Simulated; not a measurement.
Crystals of one structure type (Cu3Au type) and one family of elements, relaxed and computed with an electronic-structure code at the PBEsol level (PAW).

```
crystal  V (Å³/atom)  highest Γ mode, no LO–TO term (cm⁻¹)
-------  -----------  ------------------------------------
SiNi3          10.36                                   337
Ni3Ge          10.95                                   299
SnPt3          16.07                                     ?
Pt3Pb          16.83                                   157
```

Fit a straight line to ln ω against ln V and predict the withheld value.

Least squares on the 3 shown rows: ln ω = -1.55 × ln V + (9.429), with a scatter of 1 %. For SnPt3 this gives 168. The run itself gave 176, outside the scatter. But three points and two fitted parameters say little about how well the line predicts, and the atomic masses, which also set the frequencies, change from row to row along with the volume.

Standing as an ambient phase not checked: Ni3Ge, Cu3Au type; SnPt3, Cu3Au type; Pt3Pb, Cu3Au type. All cells were relaxed under the symmetry of their starts (and spin orders); stability against distortions was not tested throughout. Rows with no word on spin ran without spin polarisation. Spin–orbit coupling is left out wherever it is not named.

Potentials: the later of the program's two PAW sets.
